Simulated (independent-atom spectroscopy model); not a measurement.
# Rb₂Pr₂MgW₄O₁₆: electron backscattering and penetration

Material: Rb₂Pr₂MgW₄O₁₆, density 6.659 g/cm³ (from a DFT-relaxed cell). Monte Carlo simulation with 6000 electron tracks, free-atom Dirac elastic cross sections and the Joy-Luo stopping power; no straggling, secondaries or channelling.

Beam tilt 30° from the normal.

```csv
beam (keV),backscatter coefficient,mean exit energy / beam energy,depth holding 99 % of tracks (nm),median deposition depth (nm),radius holding 90 % of exits (nm)
5,0.40,0.73,160,46,81
20,0.42,0.75,1400,400,770
30,0.44,0.75,2700,760,1500
```

Run: 1.4 s of CPU time on 1 thread of Intel(R) Xeon(R) Processor @ 2.60GHz (shared host), peak memory 0.87 GiB.
